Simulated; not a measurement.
BaTiO3:
```cif
data_BaO3Ti
_chemical_formula_sum 'Ba1 Ti1 O3'
_space_group_name_H-M_alt 'P 1'
_space_group_IT_number 1
_cell_length_a 4.00827
_cell_length_b 4.00827
_cell_length_c 3.94977
_cell_angle_alpha 90.000
_cell_angle_beta 90.000
_cell_angle_gamma 90.210
loop_
_space_group_symop_operation_xyz
  'x, y, z'
loop_
_atom_site_label
_atom_site_type_symbol
_atom_site_fract_x
_atom_site_fract_y
_atom_site_fract_z
_atom_site_occupancy
Ba1 Ba 0.99625 0.00375 0.00000 1
Ti1 Ti 0.48346 0.51654 0.50000 1
O1 O 0.50971 0.98135 0.50000 1
O2 O 0.01865 0.49029 0.50000 1
O3 O 0.51204 0.48796 0.00000 1
```

Relaxed with PBEsol.

Q: Decompose the optical modes at the zone centre into irreducible representations, and say which are infrared and Raman allowed.

A: Point group mm2: Γ_opt = 4A1 + A2 + 3B1 + 4B2. Infrared: A1, B1, B2. Raman: A1, A2, B1, B2.

Q: Assign frequencies (DFPT, DFT-PBEsol with PAW potentials; without the LO–TO term).

A: B1 72i, B2 163, A1 167, B1 170, B2 240, B2 277, A1 281, A2 287, A1 295, B1 468, B2 476, A1 519 cm⁻¹.

Subscripts of B labels follow the axes of the standard setting.

Space group Amm2. This is a known low-temperature phase of the composition, computed here at zero pressure and temperature. The cell was relaxed with PBEsol under the symmetry of its start. At this level the phase is dynamically unstable (imaginary phonons). No spin polarisation was allowed. Spin–orbit coupling is left out wherever it is not named.

Potentials: the earlier of the program's two PAW sets. The files were generated under PBE; for other functionals the program regenerates the frozen cores, and for LDA and PBEsol the local potential too.
